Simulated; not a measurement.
ScF$_{3}$:
Space group Pm-3m (No. 221); a = 4.0334 Å, b = 4.0334 Å, c = 4.0334 Å, α = 90.00°, β = 90.00°, γ = 90.00°

| atom | site | symmetry | x | y | z |
|---|---|---|---|---|---|
| Sc | 1a | m-3m | 0.0000 | 0.0000 | 0.0000 |
| F | 3d | 4/mm.m | 0.0000 | 0.0000 | 0.5000 |

Relaxed with r²SCAN.

Decompose the optical modes at the zone centre into irreducible representations, and say which are infrared and Raman allowed.

Point group m-3m: Γ_opt = 2T1u + T2u. Infrared: T1u. Raman: none.

Assign frequencies (DFPT, DFT-r²SCAN with PAW potentials; without the LO–TO term).

T2u 133, T1u 198, T1u 467 cm⁻¹.

The workflow started from a Materials Project entry (that database holds measured and hypothetical structures alike); the Crystallography Open Database files this formula in space group No. 221, but the cells were not matched. Whether it is the stable phase at ambient conditions was not checked. The cell was relaxed with r²SCAN under the symmetry of its start; phonons on a q-mesh show weakly imaginary modes. No spin polarisation was allowed.

Potentials: the earlier of the program's two PAW sets.
